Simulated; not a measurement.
Cu:
```xyz
2
Lattice="2.4517 0.0000 0.0000 -1.2259 2.1233 0.0000 0.0000 0.0000 30.0000" Properties=species:S:1:pos:R:3 pbc="T T F"
Cu     0.0000     1.4155    13.9594
Cu     1.2259     0.7078    16.0406
```
Free-standing layer in the xy plane with vacuum along z and no interaction between images.

Relaxed with r²SCAN+D4.

### Question
All from r²SCAN+D4 (plane waves, PAW), unless another level is named. Give the electronic character.

### Answer
metallic.

### Question
Next, the work function?

### Answer
4.91 eV.

Space group P-3m1 (buckled honeycomb). The layer was typed in or built on a layer type; whether it exists free-standing was not checked. The cell was relaxed with r²SCAN+D4 under the symmetry of its start; its stability against distortions is not shown here. No spin polarisation was allowed. The pairwise dispersion correction was not fitted to metals.

Potentials: the later of the program's two PAW sets.
